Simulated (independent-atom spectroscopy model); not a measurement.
## CsAsF₆: X-ray fluorescence

Material: CsAsF₆, density 3.957 g/cm³ (from a DFT-relaxed cell). Calculated with the Sherman equation for a thick sample under monochromatic light: primary fluorescence only, ideal detector. Only a fixed set of main lines is modelled (Kα, Kβ; from Sc Lℓ, Lη, Lα, Lβ1-4,6,15, Lγ1-3; from Gd Mα and Mβ, which are rough), and Siegbahn partners within 80 eV are merged at their weighted mean. Lines under 1 keV or 0.3 % are left out.

Conditions: 59.54 keV photons, incidence 45°, take-off 45° from the surface.

```csv
energy (keV),assignment,relative intensity,depth (μm)
4.285,"Cs Lα1,2",0.43,6.5
10.532,"As Kα1,2",2.2,23
11.724,"As Kβ1,3",0.42,30
30.625,Cs Kα2,53.1,160
30.973,Cs Kα1,100.0,160
34.964,"Cs Kβ1,3",35.5,200
35.819,Cs Kβ2,7.7,200
```

The depth is the 1/e sampling depth of each line in this geometry.

Q: How do the shares of the listed intensity compare with the atomic fractions?

A: Cs: 98.7 % of the intensity, 12.5 % of the atoms; As: 1.3 % of the intensity, 12.5 % of the atoms. Excitation, fluorescence yield and absorption in the matrix differ from line to line. No peak is listed for F (not excited, outside the range or under the cut).
